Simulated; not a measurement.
Ti$_{2}$N:
```
Ti2N
1.0
   -2.03645     2.03645     4.35051
    2.03645    -2.03645     4.35051
    2.03645     2.03645    -4.35051
Ti N
4 2
Direct
  0.98135   0.48135   0.50000
  0.23135   0.23135   0.00000
  0.76865   0.76865   0.00000
  0.51865   0.01865   0.50000
  0.75000   0.25000   0.50000
  0.00000   0.00000   0.00000
```

Relaxed with LDA. Special points in fractions of this cell's reciprocal vectors: Γ (0.000, 0.000, 0.000); X (0.000, 0.000, 0.500); P (0.250, 0.250, 0.250); N (0.000, 0.500, 0.000); M (0.500, 0.500, -0.500); S (0.305, 0.695, -0.305); S0 (-0.305, 0.305, 0.305); R (-0.110, 0.110, 0.500); G (0.500, 0.500, -0.110).

Question: List the band energies nearest the Fermi level at these points for plane-wave PAW LDA.

Answer: In eV from the Fermi level; about four levels below and three above (degenerate sets whole), none deeper than 8.9 eV; points with the same levels are listed once.

```json
[
 {"k": "Γ", "below": "-2.07 -1.65 -0.20 -0.20", "above": "0.26 0.78 1.55 1.55"},
 {"k": "X", "below": "-1.01 -1.01 -0.74 -0.74", "above": "0.48 0.48 0.49 0.49"},
 {"k": "P", "below": "-1.06 -1.06 -0.59 -0.59", "above": "0.44 0.44 0.51 0.51"},
 {"k": "N", "below": "-1.43 -1.02 -0.94 -0.91", "above": "0.61 1.27 1.40"},
 {"k": "M", "below": "-2.10 -2.10 -1.07 -1.07", "above": "1.86 1.86 2.24 2.24"},
 {"k": "S", "below": "-1.65 -1.46 -1.27 -0.72", "above": "0.73 0.80 1.89"},
 {"k": "R", "below": "-1.19 -1.19 -0.80 -0.80", "above": "0.09 0.09 0.85 0.85"}
]
```

Space group I4_1/amd (anti-anatase). The workflow started from a Materials Project entry (that database holds measured and hypothetical structures alike); the Crystallography Open Database files this formula in space group No. 141, but the cells were not matched. Its standing as an ambient phase is unchecked. The cell was relaxed with LDA under the symmetry of its start; whether a distortion lowers the energy is not shown. The run is not spin-polarised.

Potentials: the later of the program's two PAW sets.
